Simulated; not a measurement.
## What DFT gives for Li₂CdSiS₄

```
Li Cd Si S
1.0
    -3.13980    3.13980    3.75763
     3.13980   -3.13980    3.75763
     3.13980    3.13980   -3.75763
Li Cd Si S
2 1 1 4
Direct
  0.75000 0.25000 0.50000
  0.25000 0.75000 0.50000
  0.50000 0.50000 0.00000
  0.00000 0.00000 0.00000
  0.34781 0.34781 0.38182
  0.65219 0.03401 0.00000
  0.96599 0.96599 0.61818
  0.03401 0.65219 0.00000
```

Single point with PBE, no spin polarisation. Cutoff 420 eV, PAW datasets, 6×6×6 Γ-centred k mesh, methfessel-paxton filling (width 0.0178 eV).

What does the stress say?

The pressure is 4.6 GPa (compression positive), so with the atoms held at these fractions the cell would first expand; the forces are large, so a full relaxation may end otherwise.

What is the formation energy?

-0.82 eV an atom against the elements' usual phases (free molecules for gases, crystals otherwise, with no correction for O₂ or N₂), so it is bound against them; other compounds may still compete. Relaxing would lower it.

Which element gives electrons and which takes them?

Bader charges in e: Li +0.87, Cd +0.95, Si +2.71, S -1.35. In the mean Si gives up most and S takes most.

What happens at the Fermi level?

It is a metal, with about 0.38 states/eV a cell as the mean within 0.25 eV of the Fermi level, mostly S p (97 %).

Origin: a known structure type with other elements, at an estimated volume, so it need not be a known compound.

The run behind this (8 atoms in its input) took 96 s of wall time on one thread (processor not recorded). The program was a development build.
